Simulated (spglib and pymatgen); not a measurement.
Na₂S structure problem

Space group Fm-3m (No. 225); a = b = c = 6.4983 Å, α = β = γ = 90.00°

```
atom  site  symmetry       x       y       z
----  ----  --------  ------  ------  ------
Na      8c      -43m  0.2500  0.2500  0.2500
S       4a      m-3m  0.0000  0.0000  0.0000
```

### Question
List the spots of the zero-order Laue zone for the beam along [112].

### Answer
one of each Friedel pair, out to 0.91 1/Å (kinematic intensities, thin crystal, no double diffraction; above 0.5 % of the strongest):

| hkl | g (1/Å) | d (Å) | I (%) |
|---|---|---|---|
| 1 1 -1 | 0.267 | 3.752 | 47 |
| 2 -2 0 | 0.435 | 2.297 | 100 |
| 3 -1 -1 | 0.510 | 1.959 | 16 |
| 1 -3 1 | 0.510 | 1.959 | 16 |
| 4 0 -2 | 0.688 | 1.453 | 0.5 |
| 0 4 -2 | 0.688 | 1.453 | 0.5 |
| 3 3 -3 | 0.800 | 1.251 | 4.7 |
| 4 -4 0 | 0.871 | 1.149 | 21 |
| 5 1 -3 | 0.910 | 1.098 | 3.1 |
| 5 -3 -1 | 0.910 | 1.098 | 3.1 |
| 3 -5 1 | 0.910 | 1.098 | 3.1 |
| 1 5 -3 | 0.910 | 1.098 | 3.1 |

The structure is the DFT-relaxed one (GGA, GGA+U or r2SCAN) of Materials Project entry mp-648. Worked out with spglib and pymatgen to 0.01 Å.
